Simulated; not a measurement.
ZnPb, settings compared

The command:

```bash
dft run input.yaml --threads 1 --pin off --max-ram 2560MiB --backend cpu --events-out ev --progress --plain --runs-dir out
```

The input file (plane waves):

```yaml
crystal:
  lattice:
    - [0.0, 2.810083, 2.810083]
    - [2.810083, 0.0, 2.810083]
    - [2.810083, 2.810083, 0.0]
  atoms:
    - { symbol: Pb, position: [0.0, 0.0, 0.0] }
    - { symbol: Zn, position: [0.5, 0.5, 0.5] }
  symmetry: { tolerance: 0.0003 }
kpoints:
  mp_grid: { grid: [6, 6, 6], shift: [0, 0, 0] }
magnetization:
  spin_polarized: false
scf:
  occupations: { method: fermi_dirac, width: 0.0538 }
hamiltonian:
  pseudopotentials: { kind: paw }
  xc: pbe
basis:
  ecutwfc: 420
output:
  forces: true
  stress: true
  eigenvalues: true
  write_density: true
  write_potential: true
  elf: true
  volumetric_format: npy
relax:
  max_steps: 40
  cell: {}
```

Origin of the cell: a known structure type with other elements, at an estimated volume, so it need not be a known compound.

Output of this run (shortened):

```
Pseudopotentials: kind: paw
Pseudopotential: Pb, paw, valence charge 14, recommended cutoff 420 eV (normal), Pb.paw
Pseudopotential: Zn, paw, valence charge 12, recommended cutoff 420 eV (normal), Zn.paw
Functional definition: PBE
  exchange = pbe_x(kappa = kappa, mu = beta*pi^2/3)
  correlation = pbe_c(beta = beta)
Crystal: 2 atoms, lattice volume = 44.380 Å³
Basis set: ecut = 420 eV, 893 PW (Γ), exchange–correlation on 54×54×54 points (8 copies of the dense FFT grid, shifted against one another)
Bands: 17, of which v1, the nominal top of the filled ones, is band 13 counted from 1 (12 counted from 0)
Symmetry: 48 space group operations
Space group: Fm-3m (ITA 225), of the structure as read, at distance tolerance 1.1e-3 Å
k-points: 16 of 216
[… 4 lines left out …]
Initial density: superposition of atomic densities (neutral atoms: chi_scale 0, normalization atom), corrected by the library's trained network
Functional: x = pbe(κ = 0.804, μ = 0.219515), c = pbe(β = 0.066725)
SCF iter   1: F=—  HF=-15224.815669 eV  Δρ=1.52e-3  dr2=6.77e-4
SCF iter   2: F=—  HF=-15224.814843 eV  Δρ=8.14e-4  dr2=3.93e-4
SCF iter   3: F=—  HF=-15224.814862 eV  Δρ=5.67e-4  dr2=1.44e-4
SCF iter   4: F=—  HF=-15224.814873 eV  Δρ=2.09e-4  dr2=1.11e-5
SCF iter   5: F=—  HF=-15224.814872 eV  Δρ=6.53e-5  dr2=1.23e-6
SCF iter   6: F=—  HF=-15224.814872 eV  Δρ=1.98e-5  dr2=1.19e-7
SCF iter   7: F=-15224.814872 eV  HF=-15224.814872 eV  Δρ=6.06e-6  dr2=1.33e-8
relax step   1: F+E_penalty+E_count = -15224.814872 eV  Δ(F+E_penalty+E_count) = +0.000e0 eV  max|allowed force component| = 0.0 eV/Å  Δτ_max = 0.0000 Å  P = +7.760 GPa  Ω = 44.380 Å³  (7 SCF […]
relax step   2: F+E_penalty+E_count = -15224.968190 eV  Δ(F+E_penalty+E_count) = -1.533e-1 eV  max|allowed force component| = 0.0 eV/Å  Δτ_max = 0.0000 Å  P = +0.245 GPa  Ω = 51.192 Å³  energ […]
relax step   3: F+E_penalty+E_count = -15224.968359 eV  Δ(F+E_penalty+E_count) = -1.688e-4 eV  max|allowed force component| = 0.0 eV/Å  Δτ_max = 0.0000 Å  P = +0.049 GPa  Ω = 51.449 Å³  energ […]
relax step   4: F+E_penalty+E_count = -15224.970421 eV  Δ(F+E_penalty+E_count) = -2.062e-3 eV  max|allowed force component| = 0.0 eV/Å  Δτ_max = 0.0000 Å  P = +0.060 GPa  Ω = 51.449 Å³  stress off target by 6.00e-2 GPa […]
relax step   5: F+E_penalty+E_count = -15224.970417 eV  Δ(F+E_penalty+E_count) = +3.628e-6 eV  max|allowed force component| = 0.0 eV/Å  Δτ_max = 0.0000 Å  P = +0.002 GPa  Ω = 51.529 Å³  energ […]
relax step   6: F+E_penalty+E_count = -15224.970432 eV  Δ(F+E_penalty+E_count) = -1.557e-5 eV  max|allowed force component| = 0.0 eV/Å  Δτ_max = 0.0000 Å  P = +0.002 GPa  Ω = 51.529 Å³  stress off target by 1.71e-3 GPa […]
SCF 6 converged in 4 iterations: F = -15224.970432 eV  dr2 = 9.38e-12
basis re-selected at this cell: Δ(F+E_penalty+E_count) = -1.557e-5 eV, ΔP = +0.000 GPa vs the last step (what re-selecting the basis moved, of the pressure what is left beyond the Pulay corre […]
SCF converged after 4 iterations
Free energy (F): -15224.970432 eV
Harris-Foulkes:  -15224.970432 eV  (|F-HF|=3.64e-12)
Internal energy: -15224.953759 eV  (E = F + TS)
E sigma→0 (E₀):  -15224.962096 eV
Entropy (-TS):   -0.016673 eV (-8.337 meV/atom)
Fermi energy:    9.017880 eV
--- Per-component energies (eV) ---
  E_band       = -30.633152
  E_kinetic    = 419.371692
  E_local      = -2841.375766  (includes V_loc(G=0)·N_el)
  E_nonlocal   = 960.935670
  E_hartree    = 1171.556992
  E_xc         = -357.004418
  E_vxc        = -183.142795  (∫ρ·V_xc dr)
  E_paw        = -12232.134652  (= ΣΔE_a)
  E_vpaw       = -729.535535  (= ΣTr[D̂ρ^β])
  E_aug_tail   = -0.000335  (compensation charges beyond the density's cutoff)
  E_ewald      = -2346.302942
  E_smearing   = -0.016673  (= −TS)
  Σ components = -15224.970432   (vs F -15224.970432, Δ=0.00e0)
--- Forces (eV/Å), atoms counted from 1 ---
  atom   1  Pb    -0.000000     0.000000     0.000000
  atom   2  Zn     0.000000    -0.000000     0.000000
  max |Σ_I F_I| component: 0.0 eV/Å
--- Stress (GPa, compression-positive) ---
        0.001707       0.000000       0.000000
        0.000000       0.001707      -0.000000
        0.000000      -0.000000       0.001707
  P = ⅓ Tr σ = 0.0017 GPa (0.017 kbar)
--- Relaxed structure (4 steps of the walk, 4 accepted, 2 SCFs on fresh bases) ---
  F+E_penalty+E_count = -15224.970432 eV   max|allowed force component| = 0.0 eV/Å   (the final SCF, on the basis selected at the relaxed cell)
  cell:  # Å, volume = 51.5285 Å³
    - [0.0, 2.953515, 2.953515]
    - [2.953515, 0.0, 2.953515]
    - [2.953515, 2.953515, 0.0]
  atoms:
    - { symbol: Pb, position: [0.0, 0.0, 0.0] }
    - { symbol: Zn, position: [0.5, 0.5, 0.5] }
```

The same input was run again with these changes:

1. `basis.ecutwfc` 420 → "350 eV"
2. `scf.n_extra_bands` default → 32; `crystal.symmetry` { tolerance: 0.0003 } → { detect: false }
3. `basis.ecutwfc` 420 → "300 eV"; `relax.f_tol` default → 0.001; `relax.max_displacement` default → 0.05
4. `scf.mixing.algorithm` default → msr1; `scf.mixing.beta` default → 0.7

```json
{"run": "base", "end": "converged", "SCF iterations": "33", "volume (Å³/atom)": "25.76", "max force component (eV/Å)": "0.000", "moment (μB)": "–", "ΔE(σ→0) (meV/atom)": "0"}
{"run": "1", "end": "converged", "SCF iterations": "48", "volume (Å³/atom)": "25.75", "max force component (eV/Å)": "0.000", "moment (μB)": "–", "ΔE(σ→0) (meV/atom)": "3.68"}
{"run": "2", "end": "cut by time", "SCF iterations": "207", "volume (Å³/atom)": "–", "max force component (eV/Å)": "–", "moment (μB)": "–", "ΔE(σ→0) (meV/atom)": "–"}
{"run": "3", "end": "converged", "SCF iterations": "93", "volume (Å³/atom)": "25.84", "max force component (eV/Å)": "0.000", "moment (μB)": "–", "ΔE(σ→0) (meV/atom)": "72.33"}
{"run": "4", "end": "converged", "SCF iterations": "35", "volume (Å³/atom)": "25.76", "max force component (eV/Å)": "0.000", "moment (μB)": "–", "ΔE(σ→0) (meV/atom)": "0.00"}
```

Energies are compared only where functional, datasets, charge and starting cell are the same.

Not properties of the system: run 1 (too coarse or loose: `basis.ecutwfc` = "350 eV"), run 3 (too coarse or loose: `basis.ecutwfc` = "300 eV").

Caveats of the base run: no spin-orbit coupling, though heavy elements are present; the k mesh is coarse if the cell is a metal; the relaxation held the start's symmetry, so the end may be a saddle point.

Run 1: the cutoff lies below the datasets' advice.
Run 3: the cutoff lies below the datasets' advice.

The base run took 7.8 s on 1 thread of Arm Neoverse V1 (shared host), peak memory 0.32 GiB, from the program's own first density.
